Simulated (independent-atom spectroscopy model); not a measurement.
**NaFeH₈N₂F₆: core-loss edges**

Material: NaFeH₈N₂F₆, density 2.389 g/cm³ (from a DFT-relaxed cell). Simulated for a thin specimen: atoms × partial cross section (first Born approximation, Dirac-Hartree-Slater continuum), single scattering, no white lines or giant resonances. Listed are K, p, d and f edges from 35 to 3200 eV; where a pair is split by more than 0.35 of the window only the lower edge is given, and overlap of windows is ignored.

Conditions: 80 keV beam, collection semi-angle 50 mrad, window 100 eV.

| edge (eV) | assignment | relative intensity | cross section (b) |
| --- | --- | --- | --- |
| 53 | Fe M2,3 | 100.0 | 85900 |
| 402 | N K | 13.3 | 5710 |
| 685 | F K | 13.2 | 1880 |
| 707 | Fe L2,3 | 6.6 | 5660 |
| 1071 | Na K | 0.80 | 691 |

No peak is listed for H: its lines are not excited, lie outside the range or fall under the cut.
